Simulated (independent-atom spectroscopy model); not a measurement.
Calculated for a thin film: kinematic factor at the mean atomic weight, Rutherford cross section in the laboratory frame with L'Ecuyer screening, area = atoms × cross section. Energy loss, isotope splitting and nuclear resonances are left out, resolution is ideal, and atoms about as light as the ion give no peak. Conditions: 2.3 MeV ⁴He ions, scattering angle 165°.

Problem. Which composition gives this spectrum?

| energy (keV) | relative intensity |
| --- | --- |
| 842 | 6.1 |
| 1654 | 2.9 |
| 2032 | 100.0 |
| 2051 | 18.6 |

In this model the signal per atom, relative to the largest, is 0.0182 for the peak at 842, 0.154 for the peak at 1654, 0.896 for the peak at 2032, 1.00 for the peak at 2051.

A. BaTiI₆O₁₈
B. Ba₂TiI₄O₁₇
C. Ba₂Ti₃I₅O₁₆
D. Ba₂Ti₃I₄O₁₈

Solution. A. Assignments: 842 O, 1654 Ti, 2032 I, 2051 Ba. Intensity over signal per atom gives O 6.1/0.0182 ≈ 330, Ti 2.9/0.154 ≈ 19, I 100.0/0.896 ≈ 110, Ba 18.6/1.00 ≈ 19, in the ratio 18 : 1 : 6 : 1.
